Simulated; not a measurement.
Sn2PtF6 and its competing phases

These are results of DFT PBE, scalar-relativistic, plane waves, PAW, not measurements. Settings: cutoff 420 eV, Γ-centred meshes spaced at most about 0.3 Å⁻¹, and about 0.25 Å⁻¹ or finer for metals (2π included), Gaussian smearing. Spin is collinear in cells that carry moments; the others ran without spin or lost their moments.

Formation energies are uncorrected and refer to the elements' standard structures at the same level (F₂ as a molecule). The references include grey tin.

All energies are static (0 K, no zero-point motion). These runs have no spin–orbit coupling, which can matter for Pt. The magnetic state reached may not be the lowest.

The competitors are the elements and 11 reference phases of this chemical system (from databases or known types, among them PtF4, PtF6, Sn2Pt, Sn3F8, Sn3Pt2, Sn4Pt, SnF2, SnF3), relaxed at the same level; some compounds that the Crystallography Open Database lists (PtF5) aren't among them, so the margin is a lower bound.

The candidate was reached from: Cs2PtI6 type (Fm-3m).

```yaml
crystal:
  lattice:
    - [0.00000, 4.07294, 4.07294]
    - [4.07294, 0.00000, 4.07294]
    - [4.07294, 4.07294, 0.00000]
  atoms:
    - { symbol: Sn, position: [0.25000, 0.25000, 0.25000] }
    - { symbol: Sn, position: [0.75000, 0.75000, 0.75000] }
    - { symbol: Pt, position: [0.00000, 0.00000, 0.00000] }
    - { symbol: F, position: [0.73650, 0.26350, 0.26350] }
    - { symbol: F, position: [0.26350, 0.73650, 0.26350] }
    - { symbol: F, position: [0.26350, 0.73650, 0.73650] }
    - { symbol: F, position: [0.73650, 0.26350, 0.73650] }
    - { symbol: F, position: [0.26350, 0.26350, 0.73650] }
    - { symbol: F, position: [0.73650, 0.73650, 0.26350] }
```

**Question.** Where does it stand against these competitors?

**Answer.** Not stable. Its formation energy is -1.359 eV/atom. The lowest competing mixture at this composition is this:

```
phase      space group             source  share of atoms  ΔE_f (eV/atom)
   Pt                -            element          0.1111           0.000
 SnF3  Fm-3m (No. 225)  Materials Project          0.8889          -2.413
```

The mixture lies at -2.145 eV/atom, and the candidate lies at least 0.79 eV/atom above it. The candidate matches no cell in the subsets of the Crystallography Open Database and the Materials Project at hand. The margin is far too high for a likely synthesis. It carries parallel moments up to 1.0 μB.
